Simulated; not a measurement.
## Property card for V2GeC

V2GeC:
```
CELL_PARAMETERS angstrom
      3.00204     0.00000     0.00000
     -1.50102     2.59984     0.00000
      0.00000     0.00000    12.02460
ATOMIC_POSITIONS crystal
  V  0.66667 0.33333 0.58869
  V  0.33333 0.66667 0.41131
  V  0.33333 0.66667 0.08869
  V  0.66667 0.33333 0.91131
  Ge 0.66667 0.33333 0.25000
  Ge 0.33333 0.66667 0.75000
  C  0.00000 0.00000 0.50000
  C  0.00000 0.00000 0.00000
```

Space group P6_3/mmc (No. 194); conventional cell a = 3.002 Å, b = 3.002 Å, c = 12.025 Å, α = 90.00°, β = 90.00°, γ = 120.00°.

Method: plane-wave PAW r²SCAN. The cell and atoms are relaxed at this level. Other levels are named where they apply.

### Cell and energy

```json
{
 "volume_per_atom": "11.73 Å³",
 "density": "6.60 g/cm³",
 "Formation energy from the elements (no fitted shifts)": "-0.54 eV/atom"
}
```

### Electronic structure

```json
{
 "electronic_character": "metallic (no gap)",
 "Density of states at the Fermi level": "0.65 states/eV per atom (mean over ±0.08 eV)",
 "Gap with spin–orbit coupling": "none (metallic)"
}
```

### Mechanics

```json
{
  "Bulk modulus (Birch–Murnaghan fit)": "194 GPa",
  "Pressure derivative B′": "4.9",
  "Elastic constants (relaxed ions, GPa)": "C11 = 306, C12 = 128, C13 = 151, C33 = 309, C44 = 165",
  "mechanical_stability": "stable (all eigenvalues of C positive)",
  "hill_bulk_and_shear_moduli": "198 and 110 GPa",
  "Young's modulus": "279 GPa",
  "Poisson's ratio": "0.27",
  "debye_temperature_from_the_elastic_constants": "595 K"
}
```

### Phonons

```json
{
 "highest_zone_centre_frequency": "82.5 meV",
 "zone_centre_stability": "no imaginary mode at Γ"
}
```

### Charges

```json
{
  "bader_charges": "V +1.28, Ge -0.79, C -1.78 e"
}
```

The first step of the workflow began from a Materials Project structure, measured or hypothetical; the Crystallography Open Database copy checked does not list it. Whether it is the stable phase at ambient conditions was not checked. The cell was relaxed with r²SCAN under the symmetry of its start. The run is not spin-polarised. As this level gives no gap, shear constants depend on the k-mesh and smearing (Fermi–Dirac, 0.1 eV here). As this level gives no gap, phonon frequencies hold no LO–TO term and depend on the k-mesh and smearing (Fermi–Dirac, 0.1 eV here). On the denser mesh and wider smearing of the elastic run this cell carries a stress of 0.5 GPa. The references are the lowest solids computed at this level, not always the standard phases. Scalar-relativistic: spin–orbit coupling is off unless named, which matters more the heavier the elements.

Potentials: the later of the program's two PAW sets.
